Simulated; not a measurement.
An input for a plane-wave PAW code:

```yaml
crystal:
  lattice:
    - [0.0, 2.7523795932, 2.7523795932]
    - [2.7523795932, 0.0, 2.7523795932]
    - [2.7523795932, 2.7523795932, 0.0]
  atoms:
    - { symbol: Th, position: [0.0, 0.0, 0.0] }
    - { symbol: H, position: [0.25, 0.25, 0.25] }
    - { symbol: H, position: [0.75, 0.75, 0.75] }
basis:
  ecutwfc: 420
  ecutrho_ratio: 4
kpoints:
  mp_grid: { grid: [10, 10, 10] }
hamiltonian:
  xc: pbesol
scf:
  occupations: { method: gaussian, width: 0.05 }
output:
  forces: true
  stress: true
  eigenvalues: true
```

The start was a prototype's sites filled with these elements. The Crystallography Open Database lists the compound in space group I4/mmm, so this is a trial structure.

Q: What will the run give?

A: Pressure -3.8 GPa, gap on the mesh zero (metallic) (PBEsol, scalar-relativistic).

The output:

```
Pseudopotentials: kind: paw
Pseudopotential: Th, paw, valence charge 12, recommended cutoff 420 eV (normal), Th.paw
Pseudopotential: H, paw, valence charge 1, recommended cutoff 420 eV (normal), H.paw
Crystal: 3 atoms, lattice volume = 41.702 Å³
Basis set: ecut = 420 eV, 869 PW (Γ), exchange–correlation on 54×54×54 points (8 copies of the dense FFT grid, shifted against one another)
Bands: 11, of which v1, the nominal top of the filled ones, is band 7 counted from 1 (6 counted from 0)
Symmetry: 48 space group operations
Space group: Fm-3m (ITA 225), of the structure as read, at distance tolerance 3.5e-5 Å
k-points: 47 of 1000
Initial density: superposition of atomic densities (neutral atoms: chi_scale 0, normalization atom), corrected by the library's trained network
Initial wavefunctions: pseudopotential atomic-orbital guess
Functional: x = pbesol(κ = 0.804, μ = 0.12346), c = pbesol(β = 0.046)
```

```
SCF iter   1: F=—  HF=-13088.902292 eV  |F-HF|=—  |Δ(HF+E_count)|=         —  Δρ=7.26e-3  dr2=1.74e-2
SCF iter   2: F=—  HF=-13088.898654 eV  |F-HF|=—  |Δ(HF+E_count)|=   3.64e-3  Δρ=3.64e-3  dr2=4.70e-3
SCF iter   3: F=—  HF=-13088.897180 eV  |F-HF|=—  |Δ(HF+E_count)|=   1.47e-3  Δρ=3.21e-4  dr2=5.32e-5
SCF iter   4: F=—  HF=-13088.897171 eV  |F-HF|=—  |Δ(HF+E_count)|=   8.85e-6  Δρ=1.45e-4  dr2=7.34e-6
SCF iter   5: F=—  HF=-13088.897170 eV  |F-HF|=—  |Δ(HF+E_count)|=   1.32e-6  Δρ=4.30e-5  dr2=5.69e-7
SCF iter   6: F=-13088.897170 eV  HF=-13088.897170 eV  |F-HF|=1.19e-8  |Δ(HF+E_count)|=   7.70e-8  Δρ=8.03e-6  dr2=2.25e-8
```

```
SCF 1 converged in 6 iterations: F = -13088.897170 eV  dr2 = 2.25e-8
SCF converged after 6 iterations
Free energy (F): -13088.897170 eV
E sigma→0 (E₀):  -13088.895921 eV
Entropy (-TS):   -0.002498 eV (-0.833 meV/atom)
Fermi energy:    12.739869 eV
--- Forces (eV/Å), atoms counted from 1 ---
  atom   1  Th     0.00000000     0.00000000     0.00000000
  atom   2  H      0.00000000     0.00000000     0.00000000
  atom   3  H      0.00000000     0.00000000     0.00000000
--- Stress (GPa, compression-positive) ---
       -3.842978       0.000000       0.000000
        0.000000      -3.842978       0.000000
        0.000000       0.000000      -3.842978
  P = ⅓ Tr σ = -3.8430 GPa (-38.430 kbar)
--- Band table (eV; the first three rows and the last of 47) ---
  k-point 0: bands = ["-27.5254", "-4.8436", "-4.8436", "-4.8436", "4.4531", "8.6642", "12.6134", "12.6134", "12.6134", "13.8153", "13.8153"]
  k-point 1: bands = ["-27.5173", "-5.0016", "-4.8600", "-4.8600", "4.7473", "8.3951", "12.6851", "12.6851", "12.9770", "13.7465", "13.7868"]
  k-point 2: bands = ["-27.4959", "-5.3828", "-4.9023", "-4.9023", "5.4233", "8.0066", "12.8144", "12.8144", "13.2342", "13.7333", "13.7333"]
  k-point 46: bands = ["-27.4109", "-5.9207", "-5.6387", "-5.3104", "7.3758", "8.3447", "10.7348", "12.7473", "13.9178", "13.9274", "14.5484"]
```

These numbers lack spin–orbit coupling.

Cost: of two timed runs behind this (PBEsol single point; inputs of 3 atoms), the shorter took 1.2 s of wall time and the longer 3.9 s, on 4 threads (processor not recorded). The program was a development build.
